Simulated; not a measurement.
How hard is it to compress?

Bulk modulus and its pressure derivative give the pressure that a small compression needs; a soft, simple solid makes a sensitive pressure gauge, a stiff one a good anvil or seat.

MgO serves as the reference. Hydrostatic compression by 3 % of the volume (V₀/V = 1.0309), no change of phase.

Data:

Computed with a plane-wave PAW program. B₀, B₀′: r²SCAN, Birch–Murnaghan fit of energy against volume; volume per atom: r²SCAN, relaxed cell.

Definitions used: linear estimate = B₀ × compression; P = (B₀/B₀′)[(V₀/V)^B₀′ − 1]; modulus under load = B₀ + B₀′P; relative pressure = P/P_ref.

| crystal | B₀ (GPa) | B₀′ | V (Å³/atom) | linear estimate (GPa) | Murnaghan pressure (GPa) | modulus there (GPa) | pressure (relative) |
|---|---|---|---|---|---|---|---|
| Li2ZrO3 (C2/c, mS24) | 93.9 | 6.8 | 10.11 | 2.8 | 3.175 | 115 | 0.59 |
| MgO (rock salt), reference | 167 | 4.1 | 9.29 | 5.0 | 5.413 | 189 | 1.00 |
| ZrAs (P6₃/mmc, hP8) | 125 | 4.1 | 20.49 | 3.8 | 4.052 | 142 | 0.75 |
| Zr3Si2 (P4/mbm, tP10) | 135 | 3.8 | 18.72 | 4.1 | 4.355 | 152 | 0.80 |
| ZrPt3 (Cu3Au type) | 241 | 4.9 | 16.27 | 7.2 | 7.909 | 280 | 1.46 |

Runs started from generated or typed cells of the structure named: MgO. Not checked to be the ambient phase: Li2ZrO3 (C2/c, mS24); ZrAs (P6₃/mmc, hP8); ZrPt3 (Cu3Au type). No claim is made that these are known or stable phases: Zr3Si2 (P4/mbm, tP10). Spin–orbit coupling is left out unless named.

Worked example:

Arithmetic for ZrPt3 (Cu3Au type):

linear estimate: 241 × 3/100 = 7.2 GPa; P = (241/4.9) × (1.0309^4.9 − 1) = 7.909 GPa; modulus there: 241 + 4.9 × 7.909 = 280 GPa; relative pressure: 7.909/5.413 = 1.46.

The steps for MgO:

1. linear estimate: 167 × 3/100 = 5.0 GPa
2. P = (167/4.1) × (1.0309^4.1 − 1) = 5.413 GPa
3. modulus there: 167 + 4.1 × 5.413 = 189 GPa

Result:

Ranking by relative pressure, highest first: ZrPt3 (Cu3Au type) (1.46 ± 0.074), MgO (1.00 ± 0.050), Zr3Si2 (P4/mbm, tP10) (0.80 ± 0.041) ≈ ZrAs (P6₃/mmc, hP8) (0.75 ± 0.038), Li2ZrO3 (C2/c, mS24) (0.59 ± 0.030). The ± follows from allowances picked for this note (B₀ 5 %, B₀′ 0.4), carried to first order and added in quadrature, each row's own inputs moving alone; ≈ joins neighbours closer than their two ± added in quadrature.

Caveats:

B₀′ is the least certain number of such a fit, often by half a unit. Where several phases of a formula are at hand, those over 0.1 eV/atom above the lowest were not drawn (by r²SCAN where it compared them, else by the largest value; a layered or molecular lowest phase counts only with a dispersion term); other phases could lie lower still. Values belong to the structures named, which need not be the stable ones; other polymorphs differ. The rows are a sample and no shortlist: familiar crystals first, some related and some not, whatever their agreement with measurement; tables with many equal figures were not kept. Limits of the draw: no layered crystals, B₀′ of 2 to 8; no unfamiliar magnets, and cubic perovskites only if shown or known to be stable. As a rule kept out of such tables: 4f compounds, open-shell compounds run without a Hubbard term, cells found unstable in the tests at hand, cells close to a higher symmetry, and runs set to a pressure or over 12 % in volume from the crystal's fullest run.
